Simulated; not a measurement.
**PaIr (CsCl-type structure)**

Method: PBEsol, scalar-relativistic; collinear spin; PAW, 420 eV, Γ-centred 10×10×10 mesh, 0.05 eV Gaussian smearing; PAW files: the program's generated set soft_2.

```cif
data_structure
_symmetry_space_group_name_H-M 'Pm-3m'
_symmetry_Int_Tables_number 221
_cell_length_a 3.4127
_cell_length_b 3.4127
_cell_length_c 3.4127
_cell_angle_alpha 90.000
_cell_angle_beta 90.000
_cell_angle_gamma 90.000
_cell_volume 39.74
loop_
_atom_site_label
_atom_site_type_symbol
_atom_site_symmetry_multiplicity
_atom_site_Wyckoff_symbol
_atom_site_fract_x
_atom_site_fract_y
_atom_site_fract_z
_atom_site_occupancy
Pa1 Pa 1 a 0.00000 0.00000 0.00000 1
Ir1 Ir 1 b 0.50000 0.50000 0.50000 1
```

The start was a prototype's sites filled with these elements, not a measured cell.

Magnetic state: non-magnetic, site spin moments none.

Question: Which orbitals carry the states at the Fermi level, and how many states are there?

Answer: Within 0.1 eV of it: Pa 5f 62 %, Pa 6d 22 %, Ir 5d 11 % (shares among the projected shells; no valence p shell of Pa is among them; no valence p shell of Ir is among them). The density of states at the Fermi level is about 3.9 states/eV per cell, averaged over 0.3 eV.

Density of states (tetrahedra, averaged over 0.3 eV; states/eV per cell of 2 atoms; energy in eV from the Fermi level):

| E (eV) | DOS |
| --- | --- |
| -6.70 | 0.1 |
| -6.40 | 0.1 |
| -6.10 | 0.4 |
| -5.80 | 0.6 |
| -5.50 | 1.0 |
| -5.20 | 1.7 |
| -4.90 | 2.6 |
| -4.60 | 3.2 |
| -4.30 | 2.7 |
| -4.00 | 2.6 |
| -3.70 | 4.2 |
| -3.40 | 2.3 |
| -3.10 | 3.0 |
| -2.80 | 5.4 |
| -2.50 | 4.1 |
| -2.20 | 1.8 |
| -1.90 | 1.4 |
| -1.60 | 1.3 |
| -1.30 | 1.4 |
| -1.00 | 0.9 |
| -0.70 | 1.2 |
| -0.40 | 2.0 |
| -0.10 | 3.5 |
| 0.20 | 4.3 |
| 0.50 | 3.5 |
| 0.80 | 6.6 |
| 1.10 | 8.3 |
| 1.40 | 10.0 |
| 1.70 | 8.3 |
| 2.00 | 5.2 |
| 2.30 | 3.3 |
| 2.60 | 2.1 |
| 2.90 | 1.4 |
| 3.20 | 1.7 |
| 3.50 | 1.9 |
| 3.80 | 1.7 |
| 4.10 | 1.2 |

Scalar-relativistic only: spin–orbit splittings of the heavy atoms' levels are missing. The starting moments died out; a magnetic state reached from other starts isn't excluded.

Cost: the run behind this (2 atoms in its input, 2 SCF iterations) needed 8.7 s of wall time on 4 threads (processor not recorded). The program was a development build.
